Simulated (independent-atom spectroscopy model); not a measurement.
## X-ray reflectivity of Ni / Si

Model calculation of the specular X-ray reflectivity by Parratt recursion with Névot-Croce roughness and Henke factors; no beam divergence or background; θ is the grazing angle of incidence, not 2θ. Photon energy 17479.3 eV; layers from the top.

```
layer  density (g/cm³)  thickness (nm)  roughness of its top (nm)
   Ni             7.79              30                       0.51
   Si             2.33       substrate                       0.39
```

(θ (°), log₁₀ R): (0.070, -0.01), (0.090, -0.02), (0.110, -0.03), (0.130, -0.04), (0.150, -0.05), (0.170, -0.09), (0.190, -0.50), (0.210, -0.67), (0.230, -1.77), (0.250, -1.12), (0.270, -2.19), (0.290, -1.61), (0.310, -1.77), (0.330, -2.85), (0.350, -1.93), (0.370, -2.27), (0.390, -3.10), (0.410, -2.27), (0.430, -2.60), (0.450, -3.55), (0.470, -2.59), (0.490, -2.82), (0.510, -4.17), (0.530, -2.92), (0.550, -3.00), (0.570, -4.45), (0.590, -3.29), (0.610, -3.18), (0.630, -4.15), (0.650, -3.74), (0.670, -3.38), (0.690, -3.98), (0.710, -4.35), (0.730, -3.63), (0.750, -3.94), (0.770, -5.46), (0.790, -3.94), (0.810, -3.99), (0.830, -5.52), (0.850, -4.34)

The reflectivity stays below one half from 0.19° on. Away from its ends the grid shows 11 minima deeper than 0.02 in log₁₀ R, and log₁₀ R is -4.3 at 0.85°. Above the critical angle this step would barely resolve the fastest fringes.
